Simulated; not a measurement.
Unnamed-code input:

Unnamed-code input:
```yaml
crystal:
  lattice:
    - [0.0, 9.2181117905, 9.2181117905]
    - [9.2181117905, 0.0, 9.2181117905]
    - [9.2181117905, 9.2181117905, 0.0]
  atoms:
    - { symbol: In, position: [0.2536045389, 0.9044628725, 0.5883280498] }
    - { symbol: In, position: [0.5883280498, 0.2536045389, 0.9044628725] }
    - { symbol: In, position: [0.9044628725, 0.2536045389, 0.2536045389] }
    - { symbol: In, position: [0.2536045389, 0.5883280498, 0.2536045389] }
    - { symbol: In, position: [0.2536045389, 0.5883280498, 0.9044628725] }
    - { symbol: In, position: [0.2536045389, 0.9044628725, 0.2536045389] }
    - { symbol: In, position: [0.5883280498, 0.2536045389, 0.2536045389] }
    - { symbol: In, position: [0.9044628725, 0.2536045389, 0.5883280498] }
    - { symbol: In, position: [0.5883280498, 0.9044628725, 0.2536045389] }
    - { symbol: In, position: [0.2536045389, 0.2536045389, 0.9044628725] }
    - { symbol: In, position: [0.2536045389, 0.2536045389, 0.5883280498] }
    - { symbol: In, position: [0.9044628725, 0.5883280498, 0.2536045389] }
    - { symbol: In, position: [0.9188406558, 0.5811593442, 0.9188406558] }
    - { symbol: In, position: [0.9188406558, 0.5811593442, 0.5811593442] }
    - { symbol: In, position: [0.5811593442, 0.9188406558, 0.5811593442] }
    - { symbol: In, position: [0.5811593442, 0.9188406558, 0.9188406558] }
    - { symbol: In, position: [0.9188406558, 0.9188406558, 0.5811593442] }
    - { symbol: In, position: [0.5811593442, 0.5811593442, 0.9188406558] }
    - { symbol: Te, position: [0.6479222122, 0.3520777878, 0.3520777878] }
    - { symbol: Te, position: [0.3520777878, 0.6479222122, 0.3520777878] }
    - { symbol: Te, position: [0.3520777878, 0.6479222122, 0.6479222122] }
    - { symbol: Te, position: [0.6479222122, 0.3520777878, 0.6479222122] }
    - { symbol: Te, position: [0.3520777878, 0.3520777878, 0.6479222122] }
    - { symbol: Te, position: [0.6479222122, 0.6479222122, 0.3520777878] }
    - { symbol: Te, position: [0.9893301627, 0.7045681183, 0.9893301627] }
    - { symbol: Te, position: [0.9893301627, 0.3167715564, 0.7045681183] }
    - { symbol: Te, position: [0.7045681183, 0.9893301627, 0.3167715564] }
    - { symbol: Te, position: [0.3167715564, 0.9893301627, 0.9893301627] }
    - { symbol: Te, position: [0.3167715564, 0.9893301627, 0.7045681183] }
    - { symbol: Te, position: [0.9893301627, 0.7045681183, 0.3167715564] }
    - { symbol: Te, position: [0.9893301627, 0.3167715564, 0.9893301627] }
    - { symbol: Te, position: [0.7045681183, 0.9893301627, 0.9893301627] }
    - { symbol: Te, position: [0.9893301627, 0.9893301627, 0.3167715564] }
    - { symbol: Te, position: [0.7045681183, 0.3167715564, 0.9893301627] }
    - { symbol: Te, position: [0.3167715564, 0.7045681183, 0.9893301627] }
    - { symbol: Te, position: [0.9893301627, 0.9893301627, 0.7045681183] }
    - { symbol: Te, position: [0.3237221465, 0.3237221465, 0.0288335604] }
    - { symbol: Te, position: [0.0288335604, 0.3237221465, 0.3237221465] }
    - { symbol: Te, position: [0.3237221465, 0.3237221465, 0.3237221465] }
    - { symbol: Te, position: [0.3237221465, 0.0288335604, 0.3237221465] }
    - { symbol: Te, position: [0.6542227412, 0.6542227412, 0.6542227412] }
    - { symbol: Te, position: [0.6542227412, 0.0373317763, 0.6542227412] }
    - { symbol: Te, position: [0.6542227412, 0.6542227412, 0.0373317763] }
    - { symbol: Te, position: [0.0373317763, 0.6542227412, 0.6542227412] }
    - { symbol: Te, position: [0.0, 0.0, 0.0] }
kpoints:
  mp_grid: { grid: [4, 4, 4] }
basis: { xc_grid: 2 }
hamiltonian:
  xc: pbesol
  pseudopotentials: { paw: { folder: ./paw }, kind: paw }
scf:
  occupations: { method: gaussian, width: 0.05 }
relax:
  f_tol: 0.002
  max_steps: 60
  cell: { stress_tol: 0.008 }
output: { eigenvalues: true }
```

Output (shortened):

```
Relaxation: its limit of steps is 60 (relax.max_steps)
Pseudopotentials: kind: paw
Pseudopotential: In, paw, valence charge 13
Pseudopotential: Te, paw, valence charge 16
Functional definition: PBEsol
Crystal: 45 atoms, lattice volume = 1566.592 Å³
Basis set: ecut = 420 eV, 30731 PW (Γ), exchange–correlation on 180×180×180 points (8 copies of the dense FFT grid, shifted against one another)
Bands: 400, of which v1, the nominal top of the filled ones, is band 333 counted from 1 (332 counted from 0)
Symmetry: 24 space group operations
Space group: F-43m (ITA 216), of the structure as read, at distance tolerance 1.2e-4 Å
k-points: 8 of 64 (time reversal used)
PAW frozen core: In, regenerated for the run's functional, and the local potential with it
PAW frozen core: Te, regenerated for the run's functional, and the local potential with it
Initial density: superposition of atomic densities (chi_scale 0.1, normalization cell, long waves kept (reshape's long-wave potential 0.13 eV rms))
Initial wavefunctions: pseudopotential atomic-orbital guess
Eigensolver: davidson
Functional: x = pbesol(κ = 0.804, μ = 0.12345679012345678), c = pbesol(β = 0.046)
all-band conjugate gradients solve this SCF's bands
the last iteration of the SCF fills more bands at one k-point than at another …
SCF 1 converged in 11 iterations: F = -285811.717752 eV  dr2 = 3.92e-8
relax step   1: F+E_penalty+E_count = -285811.71775187 eV  Δ(F+E_penalty+E_count) = +0.000e0 eV  max|allowed force component| = 2.059e-2 eV/Å  Δτ_max = 0.0000 Å  P = -0.051 GPa  Ω = 1566.592 Å³  (11 SCF iters, dr2 threshold 1.00e-7 eV, accepted)
density extrapolation: transplant  |δρ|_rms = 1.767e-2 e/Å³  SAD shift = 3.126e-2 e/Å³
Crystal: 45 atoms, lattice volume = 1559.250 Å³
Basis set: ecut = 420 eV, 30467 PW (Γ), exchange–correlation on 180×180×180 points (8 copies of the dense FFT grid, shifted against one another)
Initial density: handed on by an earlier stage of this run
Initial wavefunctions: those handed on with the density
the last iteration of the SCF fills more bands at one k-point than at another …
SCF 2 converged in 8 iterations: F = -285811.719331 eV  dr2 = 1.50e-8
relax step   2: F+E_penalty+E_count = -285811.71933058 eV  Δ(F+E_penalty+E_count) = -1.579e-3 eV  max|allowed force component| = 1.824e-2 eV/Å  Δτ_max = 0.0179 Å  P = +0.029 GPa  Ω = 1559.250 Å³  energy of the carried Pulay correction = +1.137e-3 eV  (8 SCF …
density extrapolation: transplant  |δρ|_rms = 1.770e-2 e/Å³  SAD shift = 1.597e-2 e/Å³
Crystal: 45 atoms, lattice volume = 1561.796 Å³
Basis set: ecut = 420 eV, 30587 PW (Γ), exchange–correlation on 180×180×180 points (8 copies of the dense FFT grid, shifted against one another)
the last iteration of the SCF fills more bands at one k-point than at another …
SCF 3 converged in 8 iterations: F = -285811.721121 eV  dr2 = 8.29e-9
relax step   3: F+E_penalty+E_count = -285811.72112073 eV  Δ(F+E_penalty+E_count) = -1.790e-3 eV  max|allowed force component| = 3.437e-3 eV/Å  Δτ_max = 0.0088 Å  P = +0.004 GPa  Ω = 1561.796 Å³  energy of the carried Pulay correction = +7.419e-4 eV  (8 SCF …
density extrapolation: transplant  |δρ|_rms = 1.769e-2 e/Å³  SAD shift = 2.890e-3 e/Å³
Crystal: 45 atoms, lattice volume = 1562.249 Å³
the last iteration of the SCF fills more bands at one k-point than at another …
SCF 4 converged in 8 iterations: F = -285811.721073 eV  dr2 = 1.72e-10
relax step   4: F+E_penalty+E_count = -285811.72107263 eV  Δ(F+E_penalty+E_count) = +4.811e-5 eV  max|allowed force component| = 1.976e-3 eV/Å  Δτ_max = 0.0021 Å  P = -0.002 GPa  Ω = 1562.249 Å³  energy of the carried Pulay correction = +6.716e-4 eV  (8 SCF …
Crystal: 45 atoms, lattice volume = 1562.249 Å³
Initial wavefunctions: pseudopotential atomic-orbital guess (no wavefunctions were taken with the density)
the last iteration of the SCF fills more bands at one k-point than at another …
SCF 5 converged in 7 iterations: F = -285811.720450 eV  dr2 = 5.05e-12
relax step   5: F+E_penalty+E_count = -285811.72044984 eV  Δ(F+E_penalty+E_count) = +6.228e-4 eV  max|allowed force component| = 1.979e-3 eV/Å  Δτ_max = 0.0000 Å  P = -0.002 GPa  Ω = 1562.249 Å³  stress off target by 2.20e-3 GPa  SCF on the basis re-selected …
SCF converged after 7 iterations
Free energy (F): -285811.720450 eV
Harris-Foulkes:  -285811.720450 eV  (|F-HF|=1.75e-10)
Internal energy: -285811.717711 eV  (E = F + TS)
E sigma→0 (E₀):  -285811.719080 eV
Entropy (-TS):   -0.002739 eV (-0.061 meV/atom)
Fermi energy:    7.891646 eV
--- Per-component energies (eV) ---
  E_band       = -8660.608148
  E_kinetic    = 8585.814016
  E_local      = -70268.613595  (includes V_loc(G=0)·N_el)
  E_nonlocal   = 7758.776649
  E_hartree    = 32653.604159
  E_xc         = -5821.778563
  E_vxc        = -4351.486010  (∫ρ·V_xc dr)
  E_paw        = -198511.314381  (= ΣΔE_a)
  E_vpaw       = -15692.312608  (= ΣTr[D̂ρ^β])
  E_aug_tail   = 0.004759  (compensation charges beyond the density's cutoff)
  E_ewald      = -60222.576920
  E_core_change = 14.366166  (= ΣΔE_core)
  E_smearing   = -0.002739  (= −TS)
  E_closure    =  0.000000  (closes the sum)
  Σ components = -285811.720450   (vs F -285811.720450, Δ=0.00e0)
--- Forces (eV/Å), atoms counted from 1 ---
  atom   1  In     0.00034562     0.00029768    -0.00029768
  atom   2  In    -0.00029768     0.00034562     0.00029768
  atom   3  In    -0.00034562    -0.00029768    -0.00029768
  atom   4  In     0.00029768    -0.00034562     0.00029768
  atom   5  In     0.00034562    -0.00029768     0.00029768
  atom   6  In    -0.00029768    -0.00034562    -0.00029768
  atom   7  In    -0.00034562     0.00029768     0.00029768
  atom   8  In     0.00029768     0.00034562    -0.00029768
  atom   9  In    -0.00029768     0.00029768     0.00034562
  atom  10  In    -0.00029768    -0.00029768    -0.00034562
  atom  11  In     0.00029768     0.00029768    -0.00034562
  atom  12  In     0.00029768    -0.00029768     0.00034562
  atom  13  In     0.00000000     0.00056110     0.00000000
  atom  14  In    -0.00056110     0.00000000     0.00000000
  atom  15  In     0.00000000    -0.00056110     0.00000000
  atom  16  In     0.00056110     0.00000000     0.00000000
  atom  17  In     0.00000000     0.00000000     0.00056110
  atom  18  In     0.00000000     0.00000000    -0.00056110
  atom  19  Te     0.00197910     0.00000000     0.00000000
  atom  20  Te     0.00000000     0.00197910     0.00000000
  atom  21  Te    -0.00197910     0.00000000     0.00000000
  atom  22  Te     0.00000000    -0.00197910     0.00000000
  atom  23  Te     0.00000000     0.00000000     0.00197910
  atom  24  Te     0.00000000     0.00000000    -0.00197910
  atom  25  Te     0.00017706     0.00134388     0.00017706
  atom  26  Te    -0.00134388     0.00017706    -0.00017706
  atom  27  Te    -0.00017706    -0.00134388     0.00017706
  atom  28  Te     0.00134388    -0.00017706    -0.00017706
  atom  29  Te     0.00017706    -0.00134388    -0.00017706
  atom  30  Te    -0.00134388    -0.00017706     0.00017706
  atom  31  Te    -0.00017706     0.00134388    -0.00017706
  atom  32  Te     0.00134388     0.00017706     0.00017706
  atom  33  Te    -0.00017706    -0.00017706     0.00134388
  atom  34  Te    -0.00017706     0.00017706    -0.00134388
  atom  35  Te     0.00017706    -0.00017706    -0.00134388
  atom  36  Te     0.00017706     0.00017706     0.00134388
  atom  37  Te    -0.00032417    -0.00032417     0.00032417
  atom  38  Te     0.00032417    -0.00032417    -0.00032417
  atom  39  Te     0.00032417     0.00032417     0.00032417
  atom  40  Te    -0.00032417     0.00032417    -0.00032417
  atom  41  Te    -0.00029731    -0.00029731    -0.00029731
  atom  42  Te     0.00029731    -0.00029731     0.00029731
  atom  43  Te     0.00029731     0.00029731    -0.00029731
  atom  44  Te    -0.00029731     0.00029731     0.00029731
  atom  45  Te     0.00000000     0.00000000     0.00000000
  max |Σ_I F_I| component: 3.48e-17 eV/Å
--- Stress (GPa, compression-positive) ---
       -0.002201       0.000000       0.000000
        0.000000      -0.002201       0.000000
        0.000000       0.000000      -0.002201
  P = ⅓ Tr σ = -0.0022 GPa (-0.022 kbar)
  The stress holds the Pulay correction. Without it, at fixed plane waves, as pw.x and ABINIT print it: P = -0.0270 GPa
  The stress includes an estimate of the error left by incomplete SCF convergence (largest component 0.0000 GPa).
--- Band table (eV; the first three rows and the last of 8) ---
  k-point 0: bands = ["-29.5325", "-29.5325", "-29.5325", "-29.5324", "-29.5324", "-29.5316", "-29.5316", "-29.5316", "-29.4802", "-29.4802", "-29.4800", "-29.4800", "-29.4800", "-29.4773", "-29.4773", "-29.4773", "-29.4608", "-29.4583", "-29.4583", …
  k-point 1: bands = ["-29.5325", "-29.5325", "-29.5325", "-29.5324", "-29.5324", "-29.5316", "-29.5316", "-29.5316", "-29.4802", "-29.4802", "-29.4800", "-29.4800", "-29.4800", "-29.4773", "-29.4773", "-29.4773", "-29.4608", "-29.4583", "-29.4583", …
  k-point 2: bands = ["-29.5325", "-29.5325", "-29.5325", "-29.5324", "-29.5324", "-29.5316", "-29.5316", "-29.5316", "-29.4802", "-29.4802", "-29.4800", "-29.4800", "-29.4800", "-29.4773", "-29.4773", "-29.4773", "-29.4608", "-29.4583", "-29.4583", …
  k-point 7: bands = ["-29.5325", "-29.5325", "-29.5325", "-29.5324", "-29.5324", "-29.5316", "-29.5316", "-29.5316", "-29.4802", "-29.4802", "-29.4800", "-29.4800", "-29.4800", "-29.4773", "-29.4773", "-29.4773", "-29.4608", "-29.4583", "-29.4583", …
  band table: 400 of 400 bands, residual norms ≤ 1.0e-3 eV
--- Relaxed structure (4 steps of the walk, 4 accepted, 1 SCFs on fresh bases) ---
  F+E_penalty+E_count = -285811.72044984 eV   max|allowed force component| = 1.979e-3 eV/Å   (the final SCF, on the basis selected at the relaxed cell)
to start a new deck from the relaxed geometry:
  cell:  # Å, volume = 1562.2488 Å³
    - [0.0, 9.209585231880881, 9.209585231880881]
    - [9.209585231880881, 0.0, 9.209585231880881]
    - [9.209585231880881, 9.209585231880881, 0.0]
  atoms:
    - { symbol: In, position: [0.25349856509373764, 0.9045801592997706, 0.5884227105127541] }
    - { symbol: In, position: [0.588422710512754, 0.25349856509373764, 0.9045801592997706] }
    - { symbol: In, position: [0.9045801592997706, 0.2534985650937376, 0.2534985650937376] }
    - { symbol: In, position: [0.2534985650937376, 0.5884227105127541, 0.2534985650937375] }
    - { symbol: In, position: [0.25349856509373764, 0.588422710512754, 0.9045801592997706] }
    - { symbol: In, position: [0.2534985650937376, 0.9045801592997706, 0.2534985650937376] }
    - { symbol: In, position: [0.5884227105127541, 0.2534985650937376, 0.2534985650937375] }
    - { symbol: In, position: [0.9045801592997706, 0.25349856509373764, 0.5884227105127541] }
    - { symbol: In, position: [0.588422710512754, 0.9045801592997706, 0.2534985650937377] }
    - { symbol: In, position: [0.2534985650937376, 0.2534985650937376, 0.9045801592997706] }
    - { symbol: In, position: [0.2534985650937376, 0.2534985650937376, 0.5884227105127541] }
    - { symbol: In, position: [0.9045801592997706, 0.588422710512754, 0.2534985650937377] }
    - { symbol: In, position: [0.9191416637528809, 0.5808583362471191, 0.9191416637528809] }
    - { symbol: In, position: [0.9191416637528806, 0.5808583362471194, 0.5808583362471194] }
    - { symbol: In, position: [0.5808583362471194, 0.9191416637528806, 0.5808583362471194] }
    - { symbol: In, position: [0.5808583362471191, 0.9191416637528809, 0.9191416637528809] }
    - { symbol: In, position: [0.9191416637528809, 0.9191416637528809, 0.5808583362471191] }
    - { symbol: In, position: [0.5808583362471194, 0.5808583362471194, 0.9191416637528806] }
    - { symbol: Te, position: [0.647824487523805, 0.35217551247619505, 0.35217551247619505] }
    - { symbol: Te, position: [0.35217551247619505, 0.647824487523805, 0.35217551247619505] }
    - { symbol: Te, position: [0.35217551247619505, 0.647824487523805, 0.6478244875238048] }
    - { symbol: Te, position: [0.647824487523805, 0.35217551247619505, 0.6478244875238048] }
    - { symbol: Te, position: [0.35217551247619505, 0.35217551247619505, 0.647824487523805] }
    - { symbol: Te, position: [0.647824487523805, 0.647824487523805, 0.35217551247619505] }
    - { symbol: Te, position: [0.9892209910300744, 0.7053782852736101, 0.9892209910300744] }
    - { symbol: Te, position: [0.9892209910300744, 0.316179732666241, 0.7053782852736101] }
    - { symbol: Te, position: [0.7053782852736101, 0.9892209910300744, 0.316179732666241] }
    - { symbol: Te, position: [0.316179732666241, 0.9892209910300744, 0.9892209910300744] }
    - { symbol: Te, position: [0.316179732666241, 0.9892209910300744, 0.7053782852736101] }
    - { symbol: Te, position: [0.9892209910300744, 0.7053782852736101, 0.316179732666241] }
    - { symbol: Te, position: [0.9892209910300744, 0.316179732666241, 0.9892209910300744] }
    - { symbol: Te, position: [0.7053782852736101, 0.9892209910300744, 0.9892209910300744] }
    - { symbol: Te, position: [0.9892209910300744, 0.9892209910300744, 0.316179732666241] }
    - { symbol: Te, position: [0.7053782852736101, 0.316179732666241, 0.9892209910300744] }
    - { symbol: Te, position: [0.316179732666241, 0.7053782852736101, 0.9892209910300744] }
    - { symbol: Te, position: [0.9892209910300744, 0.9892209910300744, 0.7053782852736101] }
    - { symbol: Te, position: [0.32359937916960174, 0.32359937916960174, 0.029201862491194774] }
    - { symbol: Te, position: [0.029201862491194774, 0.32359937916960174, 0.32359937916960174] }
    - { symbol: Te, position: [0.32359937916960174, 0.32359937916960174, 0.32359937916960174] }
    - { symbol: Te, position: [0.32359937916960174, 0.029201862491194774, 0.32359937916960174] }
    - { symbol: Te, position: [0.6542751868688659, 0.6542751868688659, 0.6542751868688659] }
    - { symbol: Te, position: [0.6542751868688659, 0.0371744393934027, 0.6542751868688659] }
    - { symbol: Te, position: [0.6542751868688659, 0.6542751868688659, 0.0371744393934027] }
    - { symbol: Te, position: [0.0371744393934027, 0.6542751868688659, 0.6542751868688659] }
    - { symbol: Te, position: [7.26440625529806e-18, 7.293450999952357e-18, 7.276494619214927e-18] }
```

Cost: roughly 40 core-minutes on shared cores.

The workflow started from a Materials Project entry (that database holds measured and hypothetical structures alike); the Crystallography Open Database files this formula in space group No. 216, but the cells were not matched. Whether it is the stable phase at ambient conditions was not checked. The PBEsol relaxation kept the symmetry of its start; its stability against distortions is not shown here. Spin–orbit coupling is left out wherever it is not named.

Potentials: the earlier of the program's two PAW sets. The files were generated under PBE; for other functionals the program regenerates the frozen cores, and for LDA and PBEsol the local potential too.

The unnamed code is a plane-wave DFT program.
